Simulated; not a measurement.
## SnTe3As: balancing the decomposition

Theory: DFT PBE, scalar-relativistic, plane waves, PAW. All cells share a 420 eV cutoff and Γ-centred k meshes spaced at most about 0.3 Å⁻¹ (about 0.25 or finer for metals, 2π included). No spin polarisation.

Formation energies are uncorrected and refer to the elements' standard structures at the same level. The references include grey tin.

All energies are static (0 K, no zero-point motion). Weakly bound directions are ill-defined at this level, which has no dispersion term (Te3As2 C2/m). Spin–orbit coupling, which can matter for Te, is left out. In SnTe3As Pm-3m an odd number of electrons in the primitive cell allows no gap without spin; a larger cell or a magnetic state could open one. The reference forms of As and Te are held partly by dispersion forces, which this level lacks.

A trial structure of SnTe3As (reached from: DyBRh3 type (Pm-3m); relaxed: space group Pm-3m (No. 221), a = 5.467 Å) has a formation energy of 0.324 eV/atom. At its composition the lowest mixture among the elements and 6 reference phases computed alike (others may be missing) consists of these:

```tsv
phase	source	ΔE_f (eV/atom)
Te (solid)	element	0.000
Te3As2 (C2/m)	COD	-0.016
SnTe (Fm-3m)	Materials Project	-0.288
```

Task: Write the balanced decomposition and find its energy per atom, per formula unit and per mole of formula units.

Result: Balancing Sn, Te and As gives 2 SnTe3As → Te + Te3As2 + 2 SnTe. The left side holds 10 atoms, and the products take 1/10 (Te), 5/10 (Te3As2) and 4/10 (SnTe) of them. The mixture therefore lies at 1/10 × (0.000) + 5/10 × (-0.016) + 4/10 × (-0.288) = -0.123 eV/atom. The reaction energy is -0.123 − (0.324) = -0.447 eV/atom. Times 5 atoms that is -2.235 eV per SnTe3As, and times 96.485 it is -216 kJ per mole of SnTe3As. Decomposition is downhill, so the trial structure is unstable against this mixture.
